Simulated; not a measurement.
Cs₂AgBiBr₆ in space group Fm-3m (No. 225; Bi on 4a, Ag on 4b, Cs on 8c, Br on 24e) under volume change, PBE (plane waves, PAW), shape and atoms relaxed at each volume.

```
V (Å³/atom)  E − E(relaxed) (meV/atom)  P (GPa)  gap on the k-mesh (eV)
-----------  -------------------------  -------  ----------------------
34.401                            24.3     2.54                    1.16
35.535                            10.1     1.52                    1.22
36.669                             2.3     0.68                    1.27
37.804                             0.0     0.00                    1.32
38.938                             2.0    -0.56                    1.37
40.072                             7.6    -1.00                    1.42
41.206                            16.1    -1.36                    1.47
```

Q: What does a third-order Birch–Murnaghan fit give for V₀, B₀ and B′?

A: V₀ = 37.80 Å³/atom, B₀ = 20.5 GPa, B′ = 5.9.

Q: How does the gap respond to pressure near equilibrium?

A: dE_g/d ln V ≈ 1.7 eV, so dE_g/dP = −(dE_g/d ln V)/B₀ ≈ -82 meV/GPa (for the gap sampled on this mesh).

The PBE relaxation kept the symmetry of its start; phonons show weakly imaginary modes. No spin polarisation was allowed. Scalar-relativistic: spin–orbit coupling is off unless named, which matters more the heavier the elements.

Potentials: the later of the program's two PAW sets.
